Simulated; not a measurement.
# How much do the gradients of CsPbBr3 depend on the method?

Cell: a computed structure from the Materials Project (it need not be an observed phase).

Space group Pnma (No. 62); a = 9.8455, b = 4.6091, c = 16.9508 Å.

```
site  Wyckoff  site symmetry       x       y       z
  Cs       4c            .m.  0.9124  0.2500  0.6716
  Pb       4c            .m.  0.8365  0.7500  0.9380
 Br9       4c            .m.  0.5282  0.2500  0.6128
Br10       4c            .m.  0.1986  0.7500  0.7111
Br11       4c            .m.  0.6642  0.2500  0.0006
```

One atom of each set is listed.

First run. All values are calculated (DFT, PBE, plane waves and PAW, scalar-relativistic, 420 eV cutoff, Γ-centred 3×6×2 k-points, Fermi–Dirac smearing 0.02 eV), not measured.

| site | V_zz (10²¹ V/m²) | η |
| --- | --- | --- |
| Cs | 3.49 | 0.86 |
| Pb | -10.68 | 0.87 |
| Br9 | 2.99 | 0.86 |
| Br10 | 15.32 | 0.35 |
| Br11 | -12.63 | 0.57 |

Second run. The same atoms and settings, except that the functional is r2SCAN and the cutoff is 500 eV.

Question: Given the first result, estimate the second.

Answer: 

| site | V_zz | η | change of V_zz |
| --- | --- | --- | --- |
| Cs | 3.59 | 0.87 | +0.10 |
| Pb | -11.02 | 0.80 | -0.34 |
| Br9 | 3.07 | 0.77 | +0.08 |
| Br10 | 14.91 | 0.34 | -0.41 |
| Br11 | -11.87 | 0.60 | +0.76 |

The largest change of V_zz is on Br11, from -12.63 to -11.87. In per cent, |V_zz| changes by +3 on Cs, +3 on Pb, -6 to +3 on Br (all sites that start above 0.5).

Spin–orbit coupling is left out, which by the program's warning shifts gradients at and beside heavy atoms such as Pb by some per cent, and by up to a factor of two.

Time and hardware: of two timed runs behind this (inputs of 20 atoms), the shorter took 67 s of wall time and the longer 2.3 min, on 2 threads of Arm Neoverse V2. Launch command: `dft run input.yaml --threads 2 --pin off --max-ram 5120MiB --backend cpu --events-out ev --progress --plain --runs-dir out`. The hosts were shared with other jobs. The program was a development build.
